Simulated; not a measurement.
Hf2S (space group P6_3/mmc)

```
Hf2S
1.0
    3.31803     0.00000     0.00000
   -1.65901     2.87349     0.00000
    0.00000     0.00000    11.56932
Hf S
4 2
Direct
  0.66667   0.33333   0.89889
  0.33333   0.66667   0.10111
  0.33333   0.66667   0.39889
  0.66667   0.33333   0.60111
  0.00000   0.00000   0.75000
  0.00000   0.00000   0.25000
```

The slice is a (0001) plane (indices of the conventional cell) through the point (0.000, 0.000, 0.250) (fractional), spanned by u = [110] and v = [1 -1 0] in vectors of this cell: u (3.32 Å) and v (5.75 Å, at 90° to u). It covers one period; positions are fractions (u, v).

Calculation: LDA (plane waves to 420 eV, PAW, scalar-relativistic). k mesh 16×16×4. Near the nuclei the fields are pseudised (PAW); where an atom keeps semicore shells as valence, they peak there. Hf2S is run without spin polarisation. Hf2S was relaxed with its symmetry unable to fall. Spin-orbit coupling is left out, though Hf is heavy. This structure of Hf2S comes from the Materials Project and wasn't matched to a measured cell, so whether it has been observed is unchecked.

Sketch the electrostatic potential energy of an electron, from the cell's mean on this plane as a map.


| v \ u | 0.00 | 0.14 | 0.29 | 0.43 | 0.57 | 0.71 | 0.86 |
|---|---|---|---|---|---|---|---|
| 0.88 | x | x | 6.1 | 7.8 | 7.8 | 6.1 | x |
| 0.75 | 9.7 | 9.7 | 9.0 | 7.9 | 7.9 | 9.0 | 9.7 |
| 0.62 | 10.6 | 9.4 | 2.6 | x | x | 2.6 | 9.4 |
| 0.50 | 9.2 | 6.6 | x | x | x | x | 6.6 |
| 0.38 | 7.8 | 7.6 | 2.3 | x | x | 2.3 | 7.6 |
| 0.25 | 7.7 | 8.4 | 9.4 | 9.7 | 9.7 | 9.4 | 8.4 |
| 0.12 | x | x | 7.1 | 10.3 | 10.3 | 7.1 | x |
| 0.00 | x | x | x | 8.7 | 8.7 | x | x |

Values: electrostatic potential energy of an electron, from the cell's mean, in eV. Points within 1 Å of a nucleus are blanked (x), as the pseudised field means little there. The zero, the cell's mean, hangs on the PAW cores.
